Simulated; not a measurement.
Starting cell, MgSe (rock salt):

```
CELL_PARAMETERS angstrom
      0.00000     2.73611     2.73611
      2.73611     0.00000     2.73611
      2.73611     2.73611     0.00000
ATOMIC_POSITIONS crystal
  Se 0.00000 0.00000 0.00000
  Mg 0.50000 0.50000 0.50000
```

In this cell atom 1 (Se, nearest neighbour Mg at 2.736 Å; its periodic images, 3.9 Å or more away, move with it) is moved by s along Cartesian x, unit vector (1.000, 0.000, 0.000); all other atoms and the cell stay fixed.

Calculation: r2SCAN (plane waves to 500 eV, PAW, scalar-relativistic). k mesh 8×8×8 (Γ-centred), Fermi-Dirac smearing 0.05 eV. Energies are smeared free energies. MgSe was relaxed with its symmetry unable to fall. ΔE is measured from the undisplaced structure.

```csv
s (Å),ΔE (meV/cell)
-0.270,101.9
-0.216,60.8
-0.162,32.3
-0.108,13.8
-0.054,3.3
0.000,0.0
0.054,3.3
0.108,13.8
0.162,32.3
0.216,60.8
0.270,101.9
```

Question: What force constant k = d²E/ds² at s = 0 does the table give?

Answer: 2.3 eV/Å². It is the second difference of the nearest points, corrected with the next pair.

Question: With k = 2.28 eV/Å² from the forces, is the well harmonic out to s = 0.270 Å?

Answer: ½ks² = 83.0 meV/cell against the computed 101.9 meV/cell, so the well is stiffer than harmonic there.

(A displaced cell: forces are minus the slopes of the energy, force constants its curvatures, and phonons follow from these.)
